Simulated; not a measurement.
C in space group Pn-3m (No. 224; C on 2a, C on 8e) at seven volumes, r²SCAN (plane waves, PAW), atoms relaxed in a fixed cubic cell at each. One row is withheld.

```csv
V (Å³/atom),P (GPa),gap on the k-mesh (eV)
10.120,19.88,4.63
10.454,12.28,4.60
10.788,5.70,4.57
11.121,0.00,4.54
11.455,-4.94,4.51
11.789,-9.22,4.48
12.122,?,?
```

Problem. Fit the shown pressures and predict the withheld one.

Solution. P = (3/2)B₀(x^(7/2) − x^(5/2))[1 + (3/4)(B′ − 4)(x − 1)] with x = (V₀/V)^(2/3). Least squares on the six rows gives V₀ = 11.122 Å³/atom, B₀ = 177 GPa, B′ = 3.75. At V = 12.122, x = 0.9442 and P = -12.96 GPa. The run itself gave -12.91 GPa.

Problem. Do the same for the gap.

Solution. A parabola in y = ln(V/V₀) gives E_g = 4.54 + (-1.0)y + (0)y² eV; at y = 0.0861 that is 4.45 eV. The run gave 4.45 eV.

The start of the workflow was typed in or built on a structure type; neither database checked (COD, Materials Project) lists it. It is not the phase usual at ambient conditions (space group No. 194, 227). Symmetry was held in the r²SCAN relaxation; its stability against distortions is not shown here.

Potentials: the later of the program's two PAW sets.
